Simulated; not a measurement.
**MgTl, first-principles data**

MgTl:
```cif
data_MgTl
_chemical_formula_sum 'Mg1 Tl1'
_space_group_name_H-M_alt 'Pm-3m'
_space_group_IT_number 221
_space_group_name_Hall '-P 4 2 3'
_cell_length_a 3.69458
_cell_length_b 3.69458
_cell_length_c 3.69458
_cell_angle_alpha 90.000
_cell_angle_beta 90.000
_cell_angle_gamma 90.000
loop_
_atom_site_label
_atom_site_type_symbol
_atom_site_symmetry_multiplicity
_atom_site_Wyckoff_symbol
_atom_site_fract_x
_atom_site_fract_y
_atom_site_fract_z
_atom_site_occupancy
Mg1 Mg 1 a 0.00000 0.00000 0.00000 1
Tl1 Tl 1 b 0.50000 0.50000 0.50000 1
```

Space group Pm-3m (No. 221), CsCl type; conventional cell a = 3.695 Å, b = 3.695 Å, c = 3.695 Å, α = 90.00°, β = 90.00°, γ = 90.00°.

Method: DFT-PBE with PAW potentials. Geometry: relaxed at this level of theory. Other levels are named where they apply.

Cell and energy:

| Item | Result |
|---|---|
| Volume per atom | 25.22 Å³ |
| Density | 7.53 g/cm³ |
| Formation energy from the elements (no fitted shifts) | -0.038 eV/atom |

Electronic structure:

| Property | Result |
|---|---|
| Electronic character | metallic (no gap) |
| Density of states at the Fermi level | 0.38 states/eV per atom (mean over ±0.08 eV) |

Mechanics:

| Item | Result |
|---|---|
| Bulk modulus (Birch–Murnaghan fit) | 32.9 GPa |
| Pressure derivative B′ | 5.1 |

The workflow started from an entry of the Crystallography Open Database (COD). Whether it is the stable phase at ambient conditions was not checked. The cell was relaxed with PBE under the symmetry of its start; its stability against distortions is not shown here. The references are the lowest solids computed at this level, not always the standard phases. Spin–orbit coupling is left out wherever it is not named.

Potentials: the later of the program's two PAW sets.
